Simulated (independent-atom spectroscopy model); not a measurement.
# RbHfF₅: electron backscattering and penetration

Material: RbHfF₅, density 5.798 g/cm³ (from a DFT-relaxed cell). Monte Carlo simulation with 6000 electron tracks, free-atom Dirac elastic cross sections and the Joy-Luo stopping power; no straggling, secondaries or channelling.

Input settings:

```yaml
task: "sem"
elements: ["Rb", "Hf", "F"]
counts: [1, 1, 5]
density: 5.798   # g/cm^3
beam_energy: [5, 7, 15]   # keV
tilt: 70   # deg
```

Beam tilt 70° from the normal.

| beam (keV) | backscatter coefficient | mean exit energy / beam energy | depth holding 99 % of tracks (nm) | median deposition depth (nm) | radius holding 90 % of exits (nm) |
| --- | --- | --- | --- | --- | --- |
| 5 | 0.58 | 0.78 | 160 | 35 | 100 |
| 7 | 0.59 | 0.80 | 260 | 60 | 160 |
| 15 | 0.60 | 0.81 | 910 | 230 | 540 |

Run: 0.54 s of CPU time on 1 thread of Intel(R) Xeon(R) Processor @ 2.60GHz (shared host), peak memory 0.87 GiB.
